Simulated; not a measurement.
# Ta₃Ru (Fm-3m), symmetry broken, then relaxed

All numbers below come from an electronic-structure code, DFT PBEsol, scalar-relativistic, plane waves, PAW. Cutoff 420 eV, Γ-centred 8×8×6 k-points, Gaussian smearing of 0.15 eV. Spin–orbit coupling is left out, which can shift energies with elements as heavy as these. No spin polarisation. Energies are free energies at this smearing, counted from the undisturbed cell; pressure is positive in compression.

Reference structure (relaxed at this level; it needn't be the usual structure):

```
Ta Ru
1.0
     0.00000   -3.19614   -3.19614
     0.00000    3.19614   -3.19614
     6.39228    0.00000    0.00000
Ta Ru
6 2
Direct
  0.00000 0.50000 0.75000
  0.50000 0.00000 0.25000
  0.00000 0.50000 0.25000
  0.50000 0.00000 0.75000
  0.50000 0.50000 0.00000
  0.00000 0.00000 0.50000
  0.50000 0.50000 0.50000
  0.00000 0.00000 0.00000
```

The atoms are displaced (Å, in the unstrained cell):

| atom | ux | uy | uz |
| --- | --- | --- | --- |
| Ta1 | 0.074 | 0.428 | 0.026 |
| Ta2 | -0.074 | -0.428 | -0.026 |
| Ta3 | -0.256 | 0.244 | 0.272 |
| Ta4 | 0.256 | -0.244 | -0.272 |
| Ta5 | 0.445 | 0.130 | 0.403 |
| Ta6 | -0.445 | -0.130 | -0.403 |
| Ru7 | -0.161 | 0.242 | -0.037 |
| Ru8 | 0.161 | -0.242 | 0.037 |

Cell and atoms are then relaxed.

Question: Does the relaxation return to the undisturbed structure?

Answer: Yes (up to a choice of domain or origin): same space group and volume, and an energy 0.0 meV/atom from it. The disturbance itself cost 1000.2 meV/atom. The final space group reads Fm-3m (tolerance 0.05 Å) and the volume changes by 0.04 %.

Final structure:

```
Ta Ru
1.0
    -0.00012   -3.19784   -3.19899
    -0.00054    3.19604   -3.19719
     6.38959   -0.00042    0.00067
Ta Ru
6 2
Cartesian
  4.7921 1.5978 -1.5983
  1.5969 1.5970 -4.7964
  1.5970 1.5978 -1.5985
  4.7914 1.5968 -4.7961
  6.3892 -0.0016 -3.1973
  3.1948 -3.1977 -3.1987
  3.1943 -0.0008 -3.1979
  -0.0004 3.1958 -3.1970
```

The relaxation, step by step (energy from the first step; small jumps at an unchanged geometry come where the plane waves are selected anew for the new cell):

| step | ΔE (meV/atom) | largest force component (eV/Å) | pressure (GPa) |
| --- | --- | --- | --- |
| 1 | 0.0 | 5.020 | 26.59 |
| 2 | -457.5 | 3.063 | -0.77 |
| 3 | -691.9 | 1.590 | -0.26 |
| 4 | -842.3 | 1.915 | 0.71 |
| 5 | -984.9 | 0.388 | 0.33 |
| 6 | -999.4 | 0.009 | 0.20 |
| 7 | -1000.2 | 0.003 | 0.02 |
| 8 | -1000.2 | 0.003 | 0.01 |

Cost: 3 runs of about 28 core-minutes in all, on Arm Neoverse V2 (shared hosts).